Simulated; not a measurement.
GaN:
```xyz
2
Lattice="0.0000 2.0905 2.0905 2.0905 0.0000 2.0905 2.0905 2.0905 0.0000" Properties=species:S:1:pos:R:3 pbc="T T T"
Ga     0.0000     0.0000     0.0000
N      2.0905     2.0905     2.0905
```

Cartesian axes are those of the cell as given.

**Question.** Give the high-frequency dielectric tensor and the Born effective charge tensors of the independent atoms from DFPT, LDA in a plane-wave PAW code.

**Answer.** 
ε∞:
```
7.93  0.00  0.00
0.00  7.93  0.00
0.00  0.00  7.93
```
Z* of atom 1 (Ga), rows: field, columns: displacement, in e:
```
3.55  0.00  0.00
0.00  3.55  0.00
0.00  0.00  3.55
```
Z* of atom 2 (N), rows: field, columns: displacement, in e:
```
-3.55   0.00   0.00
 0.00  -3.55   0.00
 0.00   0.00  -3.55
```

Born charges measure polarisation by displacement and can exceed static charges by far.

Space group Fm-3m (rock salt). This is a known high-pressure phase of the composition, computed here at zero pressure and temperature. The cell was relaxed with LDA under the symmetry of its start; phonons on a q-mesh show no instability. Spin–orbit coupling is left out wherever it is not named.

Potentials: the earlier of the program's two PAW sets. The files were generated under PBE; for other functionals the program regenerates the frozen cores, and for LDA and PBEsol the local potential too.
